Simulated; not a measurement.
MgZnO2:
```yaml
crystal:
  lattice:
    - [1.50290, 0.86770, 4.86959]
    - [-1.50290, 0.86770, 4.86959]
    - [0.00000, -1.73540, 4.86959]
  atoms:
    - { symbol: Mg, position: [0.00000, 0.00000, 0.00000] }
    - { symbol: Zn, position: [0.50000, 0.50000, 0.50000] }
    - { symbol: O, position: [0.25208, 0.25208, 0.25208] }
    - { symbol: O, position: [0.74792, 0.74792, 0.74792] }
```

Cartesian axes are those of the cell as given.

**Question.** Give the high-frequency dielectric tensor and the Born effective charge tensors of the independent atoms from DFPT, PBEsol (plane waves, PAW).

**Answer.** 
ε∞:
```
4.13  0.00  0.00
0.00  4.13  0.00
0.00  0.00  4.05
```
Z* of atom 1 (Mg), rows: field, columns: displacement, in e:
```
2.02  0.00  0.00
0.00  2.02  0.00
0.00  0.00  2.34
```
Z* of atom 2 (Zn), rows: field, columns: displacement, in e:
```
2.37  0.00  0.00
0.00  2.37  0.00
0.00  0.00  1.96
```
Z* of atom 3 (O), rows: field, columns: displacement, in e:
```
-2.19   0.00   0.00
 0.00  -2.19   0.00
 0.00   0.00  -2.15
```

Space group R-3m. The first step of the workflow began from a Materials Project structure, measured or hypothetical; the Crystallography Open Database copy checked does not list it. With Mg and Zn taken as one species the cell has the higher symmetry Fm-3m, so it may be an ordered model of a mixed-site phase. Whether it is the stable phase at ambient conditions was not checked. The PBEsol relaxation kept the symmetry of its start; of distortions, only those at the zone centre were tested.

Potentials: the later of the program's two PAW sets.
